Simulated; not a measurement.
TiPbO3:
```xyz
5
Lattice="3.8423 0.0000 0.0000 0.0000 3.8423 0.0000 0.0000 0.0000 4.4847" Properties=species:S:1:pos:R:3 pbc="T T T"
Ti     1.9211     1.9211     2.1302
Pb     0.0000     0.0000     0.1054
O      1.9211     1.9211     3.8714
O      1.9211     0.0000     1.6689
O      0.0000     1.9211     1.6689
```

x, y and z are the axes in which the lattice vectors are written.

Problem. Give the high-frequency dielectric tensor and the Born effective charge tensors of the independent atoms from DFPT, plane-wave PAW r²SCAN.

Solution. 
ε∞:
```
6.04  0.00  0.00
0.00  6.04  0.00
0.00  0.00  5.73
```
Z* of atom 1 (Ti), rows: field, columns: displacement, in e:
```
5.55  0.00  0.00
0.00  5.55  0.00
0.00  0.00  4.84
```
Z* of atom 2 (Pb), rows: field, columns: displacement, in e:
```
3.63  0.00  0.00
0.00  3.63  0.00
0.00  0.00  3.33
```
Z* of atom 3 (O), rows: field, columns: displacement, in e:
```
-1.95   0.00   0.00
 0.00  -1.95   0.00
 0.00   0.00  -4.03
```
Z* of atom 4 (O), rows: field, columns: displacement, in e:
```
-2.61   0.00   0.00
 0.00  -4.63   0.00
 0.00   0.00  -2.07
```

Static charges for comparison (Bader): Ti1 +2.28, Pb2 +1.43, O3 -1.17, O4 -1.27 e. Born charges measure polarisation by displacement and can exceed these by far.

Space group P4mm. Its axis ratio c/a = 1.17 departs by over 6 % from that of the usual cell of this phase: another minimum, or an error of the functional. The r²SCAN relaxation kept the symmetry of its start; phonons on a q-mesh show no instability. No spin polarisation was allowed. Scalar-relativistic: spin–orbit coupling is off unless named, which matters more the heavier the elements.

Potentials: the later of the program's two PAW sets.
